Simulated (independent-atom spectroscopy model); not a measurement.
Neutron scattering length density of LiVCuO₄

Material: LiVCuO₄, density 4.286 g/cm³ (from a cell in the Crystallography Open Database). Computed from tabulated neutron scattering lengths and cross sections; absorption goes as the wavelength, and magnetic scattering is left out.

Input settings:

```yaml
task: "neutron"
elements: ["Li", "V", "Cu", "O"]
counts: [1, 1, 1, 4]
density: 4.286   # g/cm^3
wavelength: 1.798   # A
hydrogen: "none present"
```

Wavelength 1.798 Å.

| Property | Result |
| --- | --- |
| Scattering length density | 3.98 × 10⁻⁶ Å⁻² |
| Critical q | 0.0141 Å⁻¹ |
| Absorption coefficient | 1.10 cm⁻¹ |
| Incoherent coefficient | 0.0912 cm⁻¹ |
| N × coherent cross section (no crystal structure) | 0.346 cm⁻¹ |
| 1/e length, absorption and incoherent | 8.36 mm |
| X-ray scattering length density at Cu Kα (rₑNΣf₁, Henke) | 33.5 × 10⁻⁶ Å⁻² |
